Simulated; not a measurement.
CuI in space group P4/nmm (No. 129; Cu on 2b, I on 2c) at seven volumes, DFT-LDA with PAW potentials, shape and atoms relaxed at each. One row is withheld.

| V (Å³/atom) | P (GPa) | gap on the k-mesh (eV) |
|---|---|---|
| 22.022 | 3.26 | 1.48 |
| 22.748 | 1.85 | 1.48 |
| 23.474 | 0.79 | 1.48 |
| 24.200 | 0.00 | 1.48 |
| 24.926 | -0.53 | 1.49 |
| 25.652 | -0.86 | 1.50 |
| 26.378 | ? | ? |

Problem. Fit the shown pressures and predict the withheld one.

Solution. P = (3/2)B₀(x^(7/2) − x^(5/2))[1 + (3/4)(B′ − 4)(x − 1)] with x = (V₀/V)^(2/3). Least squares on the six rows gives V₀ = 24.217 Å³/atom, B₀ = 21.2 GPa, B′ = 11.00. At V = 26.378, x = 0.9446 and P = -1.08 GPa. The run itself gave -1.01 GPa.

Problem. Do the same for the gap.

Solution. A parabola in y = ln(V/V₀) gives E_g = 1.48 + (0.2)y + (2)y² eV; at y = 0.0855 that is 1.51 eV. The run gave 1.51 eV.

The cell is a constructed one: a structure type filled with these elements; the Crystallography Open Database copy checked does not list it. It is not the phase usual at ambient conditions (space group No. 216). The cell was relaxed with LDA under the symmetry of its start; phonons on a q-mesh show weakly imaginary modes. The run is not spin-polarised. A crystal of weakly bound layers computed without a dispersion correction: the cell and the soft elastic constants depend strongly on that. Spin–orbit coupling is left out wherever it is not named.

Potentials: the later of the program's two PAW sets.
